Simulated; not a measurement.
# Barrier of one jump, Al in SiRu

These are results of DFT PBE, scalar-relativistic, plane waves, PAW, not measurements. Run with 420 eV cutoff, 4×4×4 k-mesh, shifted by half a step, Gaussian smearing of 0.10 eV, no spin polarisation.

Host crystal, relaxed:

```cif
data_structure
_symmetry_space_group_name_H-M 'P 1'
_symmetry_Int_Tables_number 1
_cell_length_a 2.9360
_cell_length_b 2.9360
_cell_length_c 2.9360
_cell_angle_alpha 90.000
_cell_angle_beta 90.000
_cell_angle_gamma 90.000
_cell_volume 25.31
loop_
_atom_site_label
_atom_site_type_symbol
_atom_site_fract_x
_atom_site_fract_y
_atom_site_fract_z
_atom_site_occupancy
Si1 Si 0.50000 0.50000 0.50000 1
Ru1 Ru 0.00000 0.00000 0.00000 1
```

In a supercell of 16 host sites, Al trades places with a neighbouring Si vacancy, moving 2.94 Å between the relaxed ends. Climbing-image nudged elastic band at fixed cell with images 0 (start) to 4 (end), the path measured over all atoms, converged to 0.05 eV/Å; the order of the saddle wasn't checked, and the small cell leaves errors of about a tenth of an eV.

Supercell rows in host cell vectors: 0 2 0; 0 0 -2; -2 0 0. Al was set at (0.500, 0.500, 0.500) of the host cell.

At the relaxed start Al has 8 Ru at 2.58 Å.

Problem. What barrier does the band give, and what surrounds the atom at the top?

Solution. 2.90 eV at image 2, where Al has 4 Ru at 2.26 Å.

Cost: 1 run of about 15 core-minutes, on Arm Neoverse V2 (shared hosts).